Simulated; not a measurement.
## Relaxation: CuF2

The input file (plane waves):

```yaml
crystal:
  lattice:
    - [4.80028738, 0.0, 0.0]
    - [0.0, 4.80028738, 0.0]
    - [0.0, 0.0, 3.15547696]
  atoms:
    - { symbol: Cu, position: [0.0, 0.0, 0.0], spin: 1.0 }
    - { symbol: Cu, position: [0.5, 0.5, 0.5], spin: -1.0 }
    - { symbol: F, position: [0.304, 0.304, 0.0] }
    - { symbol: F, position: [0.696, 0.696, 0.0] }
    - { symbol: F, position: [0.804, 0.196, 0.5] }
    - { symbol: F, position: [0.196, 0.804, 0.5] }
kpoints:
  mp_grid: { grid: [5, 5, 7], shift: [0, 0, 0] }
magnetization:
  spin_polarized: true
scf:
  occupations: { method: gaussian, width: 0.0677 }
  lower_state_search: "off"
hamiltonian:
  pseudopotentials: { kind: paw }
  xc: r2scan
  hubbard:
    projectors: all-electron-ortho-atomic
    sites: [{ species: Cu, l: d, u_eff: 5.17 }]
basis:
  ecutwfc: 500
  fft_grid_basis: typed
relax:
  max_steps: 80
  cell: { p_target: 0.0 }
  f_tol: 0.03
output:
  forces: true
  stress: true
  eigenvalues: true
  bader: true
  populations: true
  elf: true
  write_potential: true
  volumetric_format: npy
  dos:
    e_range: [-12, 8]
    de: 0.05
    projected: { site_lists: { Cu: [Cu], F: [F] } }
checkpoint:
  read: saved_state
```

Launch command:

```bash
dft run input.yaml --threads 2 --pin off --max-ram 4096MiB --backend cpu --events-out ev --progress --plain --runs-dir out
```

Origin of the cell: a known structure type with other elements, at an estimated volume, so it need not be a known compound.

The saved state is a converged single point of the same cell, with its larger moments on Cu1 up, Cu2 down.

Steps («new basis» is an SCF on plane waves selected anew at the same cell):

| step | ΔF (meV/atom) | max force component (eV/Å) | P (GPa) | volume (Å³) | SCF iterations | step was |
| --- | --- | --- | --- | --- | --- | --- |
| 1 | 0.0 | 0.608 | -7.34 | 72.71 | 10 | accepted |
| 2 | -40.1 | 0.561 | -4.20 | 69.78 | 11 | accepted |
| 3 | -62.5 | 0.536 | 5.78 | 65.16 | 12 | accepted |
| 4 | -76.0 | 0.114 | -1.76 | 68.00 | 11 | accepted |
| 5 | -77.9 | 0.004 | -0.04 | 67.16 | 8 | accepted |
| 6 | -77.9 | 0.001 | -0.01 | 67.13 | 8 | accepted |
| 7 | -76.7 | 0.001 | 0.01 | 67.13 | 11 | new basis |

Before:

Space group P4_2/mnm (No. 136); the run's cell has a = 4.800 Å, b = 4.800 Å, c = 3.155 Å, α = 90.00°, β = 90.00°, γ = 90.00°. Shortest distances: Cu–F 2.06 Å, F–F 2.66 Å, Cu–Cu 3.16 Å.

After:

Space group P4_2/mnm (No. 136); the run's cell has a = 4.527 Å, b = 4.527 Å, c = 3.276 Å, α = 90.00°, β = 90.00°, γ = 90.00°. Shortest distances: Cu–F 1.88 Å, F–F 2.63 Å, Cu–Cu 3.28 Å.

```
CELL_PARAMETERS angstrom
4.52695 0.00000 0.00000
0.00000 4.52695 0.00000
0.00000 0.00000 3.27553
ATOMIC_POSITIONS crystal
Cu 0.00000 0.00000 0.00000
Cu 0.50000 0.50000 0.50000
F 0.29421 0.29421 0.00000
F 0.70579 0.70579 0.00000
F 0.79421 0.20579 0.50000
F 0.20579 0.79421 0.50000
```

- Free energy lowered by: 76.7 meV/atom
- Volume change: -7.68 %
- Final pressure: 0.01 GPa
- Relaxation steps listed: 7
- Gap on the mesh: 3.56 eV
- Site moments at the end (small spheres, which read low): Cu1 +0.8, Cu2 -0.8 μB
- Total moment: 0.00 μB

Caveats: the magnetic state was chosen at the start cell and may not be the lowest after relaxing; the relaxation held the start's symmetry, so the end may be a saddle point.

It ran for 85 s on 2 threads of Intel(R) Xeon(R) 6975P-C (Granite Rapids), on a shared host, peak memory 0.79 GiB, from a saved density.
